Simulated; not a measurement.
SiW3:
```xyz
4
Lattice="0.0000 3.0934 3.0934 3.0934 0.0000 3.0934 3.0934 3.0934 0.0000" Properties=species:S:1:pos:R:3 pbc="T T T"
Si     0.0000     0.0000     0.0000
W      3.0934     3.0934     3.0934
W      1.5467     1.5467     1.5467
W      4.6401     4.6401     4.6401
```

Relaxed with PBEsol. Special points in fractions of this cell's reciprocal vectors: Γ (0.000, 0.000, 0.000); X (0.500, 0.000, 0.500); U (0.625, 0.250, 0.625); K (0.375, 0.375, 0.750); L (0.500, 0.500, 0.500); W (0.500, 0.250, 0.750).

**Question.** List the band energies nearest the Fermi level at these points for PBEsol in a plane-wave PAW code.

**Answer.** In eV from the Fermi level; about four levels below and three above (degenerate sets whole), none deeper than 8.9 eV; points with the same levels are listed once.

```
k                                below                above
-  -----------------------------------  -------------------
Γ  -4.94 -4.94 -4.94 -2.22 -2.22 -2.22  0.05 1.72 1.72 1.72
X              -2.97 -2.97 -2.77 -1.22       0.19 0.19 1.13
U              -1.94 -0.72 -0.67 -0.02       0.65 0.94 2.34
L        -1.93 -1.93 -1.44 -0.75 -0.75       1.99 1.99 2.52
W              -2.68 -1.51 -1.51 -0.67       0.31 1.15 1.29
```

Space group Fm-3m. A made-up cell: these elements were put on the sites of a structure type; neither database checked (COD, Materials Project) lists it. Whether it is the stable phase at ambient conditions was not checked. The PBEsol relaxation kept the symmetry of its start; whether a distortion lowers the energy is not shown. No spin polarisation was allowed. Spin–orbit coupling is left out wherever it is not named.

Potentials: the earlier of the program's two PAW sets. The files were generated under PBE; for other functionals the program regenerates the frozen cores, and for LDA and PBEsol the local potential too.
